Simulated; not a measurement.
Problem. ZrSi$_{2}$ in space group Cmcm (No. 63; Si on 4c, Si on 4c, Zr on 4c) is relaxed with DFT-r²SCAN with PAW potentials. What lattice parameters of the conventional cell result?

Solution. a = 3.690 Å, b = 14.864 Å, c = 3.665 Å.

Problem. Give the free coordinates with the occupied sites.

Solution. In one choice of origin and axes:

| atom | site | symmetry | x | y | z |
|---|---|---|---|---|---|
| Si | 4c | m2m | 0.0000 | 0.0517 | 0.2500 |
| Si | 4c | m2m | 0.0000 | 0.2498 | 0.7500 |
| Zr | 4c | m2m | 0.0000 | 0.3941 | 0.2500 |

Problem. Is it a metal or does it have a gap at this level?

Solution. No gap at this level.

The r²SCAN relaxation kept the symmetry of its start; of distortions, only those at the zone centre were tested. No spin polarisation was allowed. Scalar-relativistic: spin–orbit coupling is off unless named, which matters more the heavier the elements.

Potentials: the later of the program's two PAW sets.
